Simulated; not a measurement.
BAsO4:
```xyz
6
Lattice="-2.2878 2.2878 3.4313 2.2878 -2.2878 3.4313 2.2878 2.2878 -3.4313" Properties=species:S:1:pos:R:3 pbc="T T T"
B      2.2878     0.0000     1.7157
As     0.0000     0.0000     0.0000
O      0.7043     1.2636    -0.9125
O     -1.0242     1.5835     4.3439
O      1.5835     1.0242     2.5188
O      3.3120     0.7043     0.9125
```

Relaxed with PBE. Special points in fractions of this cell's reciprocal vectors: Γ (0.000, 0.000, 0.000); X (0.000, 0.000, 0.500); P (0.250, 0.250, 0.250); N (0.000, 0.500, 0.000); M (0.500, 0.500, -0.500); S (0.361, 0.639, -0.361); S0 (-0.361, 0.361, 0.361); R (-0.222, 0.222, 0.500); G (0.500, 0.500, -0.222).

List the band energies nearest the valence-band maximum at these points for the unnamed program at the PBE level (PAW).

In eV from the valence-band maximum; about four levels below and three above (degenerate sets whole), none deeper than 8.9 eV; points with the same levels are listed once.

```csv
k,below,above
Γ,-0.73 -0.73 -0.49 -0.46 -0.46,4.45 7.63 9.47 9.47
X,-0.65 -0.28 -0.25 -0.22,5.42 8.50 8.66
P,-0.67 -0.40 -0.35 -0.24,5.43 8.35 8.58
N,-1.10 -0.78 -0.28 0.00,5.37 8.34 8.62
M,-1.88 -1.59 0.00 0.00,5.98 8.16 8.28 8.28
S,-1.32 -0.94 -0.13 -0.10,5.75 7.88 8.40
R,-0.86 -0.64 -0.19 -0.14,5.60 8.11 8.65
```

Space group I-4. The workflow started from a Materials Project entry (that database holds measured and hypothetical structures alike); the Crystallography Open Database files this formula in space group No. 82, but the cells were not matched. Whether it is the stable phase at ambient conditions was not checked. Symmetry was held in the PBE relaxation; whether a distortion lowers the energy is not shown. Spin–orbit coupling is left out wherever it is not named.

Potentials: the earlier of the program's two PAW sets.
